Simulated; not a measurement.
Input file for the program:

Input:
```yaml
crystal:
  lattice:
    - [1.7000949554, 0.9815502801, 6.2325560092]
    - [-1.7000949554, 0.9815502801, 6.2325560092]
    - [0.0, -1.9631005603, 6.2325560092]
  atoms:
    - { symbol: Lu, position: [0.5, 0.5, 0.5] }
    - { symbol: Ag, position: [0.0, 0.0, 0.0] }
    - { symbol: O, position: [0.8893940048, 0.8893940048, 0.8893940048] }
    - { symbol: O, position: [0.1106059952, 0.1106059952, 0.1106059952] }
kpoints:
  mp_grid: { grid: [10, 10, 10] }
hamiltonian:
  xc: r2scan
  pseudopotentials: { kind: paw }
scf:
  occupations: { method: gaussian, width: 0.01 }
relax:
  f_tol: 0.01
  max_steps: 60
  cell: { stress_tol: 0.015 }
output: { eigenvalues: true }
```

Output (shortened):

```
basis.fft_grid_basis auto: the FFT boxes are laid along the combinations [[1, 0, -1], [0, 1, -1], [0, 0, 1]] of the cell's own vectors, 3.400, 3.400 and 6.534 …
Pseudopotential: Lu, paw, valence charge 25
Pseudopotential: Ag, paw, valence charge 19
Pseudopotential: O, paw, valence charge 6
Functional definition: r2SCAN
Crystal: 4 atoms, lattice volume = 62.403 Å³
Basis set: ecut = 500 eV, 1571 PW (Γ), FFT grids on a1−a3, a2−a3, a3, exchange–correlation on 100×100×192 points (64 copies of the dense FFT grid, shifted against one another)
Bands: 34, of which v1, the nominal top of the filled ones, is band 28 counted from 1 (27 counted from 0)
Symmetry: 12 space group operations
Space group: R-3m (ITA 166), of the structure as read, at distance tolerance 4.0e-5 Å
k-points: 116 of 1000
SCF iter   1: F=—  HF=-23489.481577 eV  |F-HF|=—  |Δ(HF+E_count)|=         —  Δρ=9.90e-3  dr2=4.90e-2  dr2_τ=1.47e-1  ethr=1.77e-3  ⟨swp⟩=5.0  Hψ=17873  notcnv=0
preconditioner: auto → Resta (q_TF=auto, 2.680 Å⁻¹)
SCF iter   2: F=—  HF=-23489.532069 eV  |F-HF|=—  |Δ(HF+E_count)|=   5.05e-2  Δρ=6.19e-3  dr2=1.52e-2  dr2_τ=3.93e-3  ethr=8.74e-5  ⟨swp⟩=4.0  Hψ=12259  notcnv=0  defer=137
SCF iter   3: F=—  HF=-23489.520004 eV  |F-HF|=—  |Δ(HF+E_count)|=   1.21e-2  Δρ=3.80e-3  dr2=5.21e-3  dr2_τ=5.63e-4  ethr=2.71e-5  ⟨swp⟩=3.8  Hψ=8140  notcnv=0  defer=137
SCF iter   4: F=—  HF=-23489.519856 eV  |F-HF|=—  |Δ(HF+E_count)|=   1.48e-4  Δρ=8.67e-4  dr2=4.24e-4  dr2_τ=3.33e-5  ethr=9.30e-6  ⟨swp⟩=2.1  Hψ=5439  notcnv=0  defer=135
SCF iter   5: F=—  HF=-23489.519879 eV  |F-HF|=—  |Δ(HF+E_count)|=   2.32e-5  Δρ=2.46e-4  dr2=3.37e-5  dr2_τ=4.58e-6  ethr=7.57e-7  ⟨swp⟩=2.0  Hψ=6742  notcnv=0  defer=135
SCF iter   6: F=—  HF=-23489.519896 eV  |F-HF|=—  |Δ(HF+E_count)|=   1.70e-5  Δρ=8.71e-5  dr2=7.25e-6  dr2_τ=3.71e-7  ethr=6.01e-8  ⟨swp⟩=2.0  Hψ=6219  notcnv=0  defer=135
SCF iter   7: F=—  HF=-23489.519897 eV  |F-HF|=—  |Δ(HF+E_count)|=   1.42e-6  Δρ=2.71e-5  dr2=4.35e-7  dr2_τ=3.16e-8  ethr=1.29e-8  ⟨swp⟩=2.1  Hψ=6442  notcnv=0  defer=135
SCF iter   8: F=-23489.519897 eV  HF=-23489.519897 eV  |F-HF|=5.88e-8  |Δ(HF+E_count)|=   8.11e-9  Δρ=1.28e-5  dr2=8.92e-8  dr2_τ=9.76e-9  ethr=1.79e-10  ⟨swp⟩=12.3  Hψ=23641  notcnv=0
SCF 1 converged in 8 iterations: F = -23489.519897 eV  dr2 = 8.92e-8
relax step   1: F+E_penalty+E_count = -23489.51989740 eV  Δ(F+E_penalty+E_count) = +0.000e0 eV  max|allowed force component| = 2.950e-3 eV/Å  Δτ_max = 0.0000 Å  P = -0.018 GPa  Ω = 62.403 Å³  (8 SCF iters, dr2 threshold 1.00e-7 eV, accepted)
Crystal: 4 atoms, lattice volume = 62.381 Å³
iter 1 solved again at ethr=5.29e-9 eV; its pass at ethr=3.10e-3 eV (dr2=2.96e-6 eV) is discarded
SCF iter   1: F=—  HF=-23489.519895 eV  |F-HF|=—  |Δ(HF+E_count)|=         —  Δρ=8.68e-5  dr2=2.99e-6  dr2_τ=4.48e-5  ethr=5.29e-9  ⟨swp⟩=3.0  Hψ=24529  notcnv=0
preconditioner: auto → Resta (q_TF=auto, 2.680 Å⁻¹)
SCF iter   2: F=—  HF=-23489.519911 eV  |F-HF|=—  |Δ(HF+E_count)|=   1.58e-5  Δρ=4.33e-5  dr2=6.71e-7  dr2_τ=7.64e-8  ethr=5.29e-9  ⟨swp⟩=2.0  Hψ=7192  notcnv=0
SCF iter   3: F=—  HF=-23489.519910 eV  |F-HF|=—  |Δ(HF+E_count)|=   3.75e-8  Δρ=2.16e-5  dr2=2.27e-7  dr2_τ=1.57e-8  ethr=1.20e-9  ⟨swp⟩=2.7  Hψ=6964  notcnv=0
SCF iter   4: F=—  HF=-23489.519910 eV  |F-HF|=—  |Δ(HF+E_count)|=   1.20e-8  Δρ=5.02e-6  dr2=2.01e-8  dr2_τ=2.58e-9  ethr=4.05e-10  ⟨swp⟩=2.1  Hψ=6058  notcnv=0
SCF iter   5: F=—  HF=-23489.519910 eV  |F-HF|=—  |Δ(HF+E_count)|=   2.02e-9  Δρ=2.67e-6  dr2=3.34e-9  dr2_τ=4.18e-10  ethr=3.59e-11  ⟨swp⟩=2.0  Hψ=7070  notcnv=0
SCF iter   6: F=—  HF=-23489.519910 eV  |F-HF|=—  |Δ(HF+E_count)|=  7.39e-10  Δρ=1.61e-6  dr2=1.30e-9  dr2_τ=9.54e-11  ethr=3.56e-12  ⟨swp⟩=6.0  Hψ=19620  notcnv=0
SCF iter   7: F=-23489.519910 eV  HF=-23489.519910 eV  |F-HF|=1.60e-10  |Δ(HF+E_count)|=  8.29e-10  Δρ=5.90e-7  dr2=2.19e-10  dr2_τ=3.02e-11  ethr=2.32e-12  ⟨swp⟩=5.2  Hψ=16053  notcnv=0
SCF 2 converged in 7 iterations: F = -23489.519910 eV  dr2 = 2.19e-10
relax step   2: F+E_penalty+E_count = -23489.51991048 eV  Δ(F+E_penalty+E_count) = -1.308e-5 eV  max|allowed force component| = 3.791e-3 eV/Å  Δτ_max = 0.0006 Å  P = +0.005 GPa  Ω = 62.381 Å³  energy of the carried Pulay correction = +1.205e-5 eV  (7 SCF …
Crystal: 4 atoms, lattice volume = 62.381 Å³
iter 1 solved again at ethr=7.17e-8 eV; its pass at ethr=3.10e-3 eV (dr2=4.02e-5 eV) is discarded
SCF iter   1: F=—  HF=-23489.519900 eV  |F-HF|=—  |Δ(HF+E_count)|=         —  Δρ=5.06e-6  dr2=8.62e-10  dr2_τ=2.23e-9  ethr=7.17e-8  ⟨swp⟩=4.0  Hψ=32415  notcnv=0
preconditioner: auto → Resta (q_TF=auto, 2.680 Å⁻¹)
SCF iter   2: F=—  HF=-23489.519897 eV  |F-HF|=—  |Δ(HF+E_count)|=   2.79e-6  Δρ=2.59e-6  dr2=3.40e-10  dr2_τ=1.61e-9  ethr=1.54e-12  ⟨swp⟩=4.2  Hψ=13528  notcnv=0
SCF iter   3: F=—  HF=-23489.519897 eV  |F-HF|=—  |Δ(HF+E_count)|=   4.04e-9  Δρ=1.22e-6  dr2=9.16e-11  dr2_τ=3.47e-10  ethr=1.00e-12  ⟨swp⟩=2.0  Hψ=6081  notcnv=0
SCF iter   4: F=—  HF=-23489.519897 eV  |F-HF|=—  |Δ(HF+E_count)|=  8.73e-10  Δρ=4.49e-7  dr2=2.37e-11  dr2_τ=4.39e-11  ethr=1.00e-12  ⟨swp⟩=2.2  Hψ=5370  notcnv=0
SCF iter   5: F=—  HF=-23489.519897 eV  |F-HF|=—  |Δ(HF+E_count)|=  8.37e-11  Δρ=1.58e-7  dr2=9.59e-12  dr2_τ=2.80e-12  ethr=1.00e-12  ⟨swp⟩=1.5  Hψ=4405  notcnv=0
SCF iter   6: F=-23489.519897 eV  HF=-23489.519897 eV  |F-HF|=3.64e-12  |Δ(HF+E_count)|=  1.82e-11  Δρ=5.91e-8  dr2=2.37e-12  dr2_τ=4.70e-13  ethr=1.00e-12  ⟨swp⟩=6.0  Hψ=23512  notcnv=0
SCF 3 converged in 6 iterations: F = -23489.519897 eV  dr2 = 2.37e-12
relax step   3: F+E_penalty+E_count = -23489.51989721 eV  Δ(F+E_penalty+E_count) = +1.327e-5 eV  max|allowed force component| = 3.789e-3 eV/Å  Δτ_max = 0.0000 Å  P = +0.006 GPa  Ω = 62.381 Å³  stress off target by 1.30e-2 GPa  SCF on the basis re-selected at …
basis re-selected at this cell: Δ(F+E_penalty+E_count) = +1.327e-5 eV, ΔP = +0.000 GPa vs the last step
the relaxation is at rest under the 12 symmetry operations that the run kept from its start: a minimum is not shown …
SCF converged after 6 iterations
Stability not checked: this state was not tested for a lower state beside it, because too few of the mixer's solves of this state at the end of the SCF gave a …
Free energy (F): -23489.519897 eV
Harris-Foulkes:  -23489.519897 eV  (|F-HF|=3.64e-12)
Internal energy: -23489.519897 eV  (E = F + TS)
E sigma→0 (E₀):  -23489.519897 eV
Fermi energy:    11.953847 eV
--- Per-component energies (eV) ---
  E_band       = -343.113967
  E_kinetic    = 1301.597423
  E_local      = -10482.577426  (includes V_loc(G=0)·N_el)
  E_nonlocal   = 748.663540
  E_hartree    = 4474.087566
  E_xc         = -540.609289
  E_vxc        = -767.653546  (∫ρ·V_xc dr)
  E_paw        = -11627.030037  (= ΣΔE_a)
  E_vpaw       = -139.878158  (= ΣTr[D̂ρ^β])
  E_aug_tail   = 0.002012  (compensation charges beyond the density's cutoff)
  E_vtau       = 48.557070  (kinetic-family band-sum trace: ∫τ·v_τ [+ j·A + Jᵃ·Aᵃ] dr)
  E_ewald      = -7363.758017
  E_core_change = 0.104330  (= ΣΔE_core)
  E_smearing   =  0.000000  (= −TS)
  E_closure    =  0.000000  (closes the sum)
  Σ components = -23489.519897   (vs F -23489.519897, Δ=0.00e0)
  [band-id]    e_kinetic+e_local+e_nonlocal+2·e_hartree+e_vxc+e_vpaw+e_augmentation_tail+e_vtau = -343.113953   (vs E_band -343.113967, Δ=1.32e-5)
--- Forces (eV/Å), atoms counted from 1 ---
  atom   1  Lu     0.00000000     0.00000000     0.00000000
  atom   2  Ag     0.00000000     0.00000000     0.00000000
  atom   3  O      0.00000000     0.00000000    -0.00378860
  atom   4  O      0.00000000     0.00000000     0.00378860
  max |Σ_I F_I| component: 4.63e-18 eV/Å
--- Stress (GPa, compression-positive) ---
        0.012953       0.000000       0.000000
        0.000000       0.012953       0.000000
        0.000000       0.000000      -0.009304
  P = ⅓ Tr σ = 0.0055 GPa (0.055 kbar)
--- Band table (eV; the first three rows and the last of 116) ---
  k-point 0: bands = ["-82.0111", "-44.6905", "-44.6105", "-44.6105", "-44.4948", "-14.9465", "-14.3770", "-14.3770", "-7.9092", "-6.5838", "4.9769", "6.7570", "6.7570", "7.4668", "7.5895", "7.9018", "7.9018", "7.9351", "7.9351", "8.4537", "8.5088", "8.5088", …
  k-point 1: bands = ["-82.0110", "-44.6904", "-44.6121", "-44.6110", "-44.4918", "-14.9235", "-14.4718", "-14.3903", "-7.7836", "-6.6474", "5.0596", "6.6592", "6.7997", "7.5570", "7.6613", "7.8531", "7.9191", "7.9543", "7.9769", "8.4534", "8.5080", "8.5135", …
  k-point 2: bands = ["-82.0108", "-44.6900", "-44.6160", "-44.6120", "-44.4839", "-14.8673", "-14.6998", "-14.4249", "-7.4805", "-6.8012", "5.2777", "6.5211", "6.9114", "7.4640", "7.6913", "7.8242", "7.9175", "8.1342", "8.2516", "8.4491", "8.4989", "8.5427", …
  k-point 115: bands = ["-82.0111", "-44.6908", "-44.6105", "-44.6105", "-44.4945", "-14.9505", "-14.3770", "-14.3770", "-7.7684", "-6.7588", "6.0799", "6.4259", "7.2712", "7.2712", "7.3885", "7.3885", "7.5289", "7.9015", "7.9015", "8.4500", "8.4543", …
--- Relaxed structure (2 steps of the walk, 2 accepted, 1 SCFs on fresh bases) ---
  F+E_penalty+E_count = -23489.51989721 eV   max|allowed force component| = 3.789e-3 eV/Å   (the final SCF, on the basis selected at the relaxed cell)
  cell:  # Å, volume = 62.3814 Å³
    - [1.6995865168696276, 0.9812567330090661, 6.234162535779996]
    - [-1.6995865168696276, 0.9812567330090661, 6.234162535779996]
    - [0.0, -1.962513466068147, 6.234162535772125]
  atoms:
    - { symbol: Lu, position: [0.5, 0.5, 0.5] }
    - { symbol: Ag, position: [0.0, 0.0, 0.0] }
    - { symbol: O, position: [0.8894273433474059, 0.8894273433474059, 0.8894273433474058] }
    - { symbol: O, position: [0.11057265665259434, 0.11057265665259434, 0.11057265665259433] }
```

Cost: around 60 core-seconds (rough) on shared cores.

The workflow started from a Materials Project entry (that database holds measured and hypothetical structures alike); the Crystallography Open Database copy checked does not list it. Its standing as an ambient phase is unchecked. Symmetry was held in the r²SCAN relaxation; its stability against distortions is not shown here. No spin polarisation was allowed. Scalar-relativistic: spin–orbit coupling is off unless named, which matters more the heavier the elements.

Potentials: the later of the program's two PAW sets.

The program is a plane-wave DFT code.
